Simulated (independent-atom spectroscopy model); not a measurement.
**BaCd₂As₂: microprobe k-ratios**

Material: BaCd₂As₂, density 6.086 g/cm³ (from a DFT-relaxed cell). k-ratios are calculated against notional pure-element standards by Monte Carlo with 8000 tracks; absorption is included, secondary fluorescence is not, and H to Be give no line.

Beam 25 keV at normal incidence, take-off angle 40°.

```csv
line,mass share (%),k-ratio,k / mass fraction,escaping fraction,mean depth (nm)
Ba Lα,26.8,0.216,0.81,0.71,620
Cd Lα,43.9,0.391,0.89,0.68,660
As Lα,29.3,0.120,0.41,0.20,710
```

Run: 3.2 s of CPU time on 1 thread of Intel(R) Xeon(R) Processor @ 2.60GHz (shared host), peak memory 0.87 GiB. The time includes the standards where they had not yet been cached.
